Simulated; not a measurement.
## Th2Te in the antifluorite structure: a workflow

Method: LDA, scalar-relativistic; no spin polarisation; PAW, 420 eV, 8×8×8 k-mesh, Gaussian smearing of 0.05 eV. The datasets are the program's generated set soft_2.

The structure was built from a prototype; whether the compound forms in it isn't claimed.

Starting cell:

```
CELL_PARAMETERS angstrom
0.00000 3.68874 3.68874
3.68874 0.00000 3.68874
3.68874 3.68874 0.00000
ATOMIC_POSITIONS crystal
Th 0.25000 0.25000 0.25000
Th 0.75000 0.75000 0.75000
Te 0.00000 0.00000 0.00000
```

The first steps of the search for zero pressure:

| run | level | k-mesh | kind | V (Å³/atom) | P (GPa) | gap on the mesh (eV) |
| --- | --- | --- | --- | --- | --- | --- |
| 1 | LDA | 4×4×4 | fixed cell | 33.46 | -2.6 | metal |

(1) At which volume does LDA reach zero pressure?

Answer:

(1) About 32.4 Å³/atom, about 3 % under the start.

The steps that followed:

| run | level | k-mesh | kind | V (Å³/atom) | P (GPa) | E − E(final) (meV/atom) | gap on the mesh (eV) |
| --- | --- | --- | --- | --- | --- | --- | --- |
| 2 | LDA | 4×4×4 | fixed cell | 32.88 | -1.4 | – | metal |
| 3 | LDA | 4×4×4 | fixed cell | 32.29 | 0.0 | – | metal |
| 4 | LDA | 8×8×8 | fixed cell | 32.29 | 0.2 | 0.1 | metal |
| 5 | LDA | 8×8×8 | fixed cell | 32.42 | -0.1 | 0.0 | metal |

The final structure (symmetry read at 0.01 Å). It takes space group Fm-3m (No. 225, cubic). The conventional cell has a = 7.300 Å, b = 7.300 Å, c = 7.300 Å, α = 90.00°, β = 90.00°, γ = 90.00°. Th (site symmetry -43m) has 4 Te at 3.16 Å as nearest neighbours. Around Te (site symmetry m-3m) lie 8 Th at 3.16 Å. (Neighbours are counted to 15 % beyond the shortest distance.)

| atom | site | symmetry | x | y | z |
| --- | --- | --- | --- | --- | --- |
| Th | 8c | -43m | 0.2500 | 0.7500 | 0.7500 |
| Te | 4a | m-3m | 0.0000 | 0.0000 | 0.0000 |

At the final geometry the gap, band path included, is zero (metallic). The equation of state gives B0 = 77 GPa and B0′ = 4.2. Against the elements' standard states, run alike and uncorrected, the formation energy is -0.20 eV/atom. 

**Why it comes out so.**

A formal count (Th⁴⁺, Te²⁻) leaves 6 electrons a formula unit beyond the anions' closed shells. They go into the bands above the anion p states, which fits the metal found.

Spin–orbit coupling, which matters for such heavy elements, is left out.

Timing: 10 of the runs behind this (LDA single point; inputs of 3 atoms) needed 1.2 to 11 s of wall time each (median 2.6 s), on 4 threads (processor not recorded). Launch command: `dft run input.yaml --threads 4 --pin off --max-ram 4096MiB --backend cpu --events-out ev --progress --plain --runs-dir out`. The program was a development build.
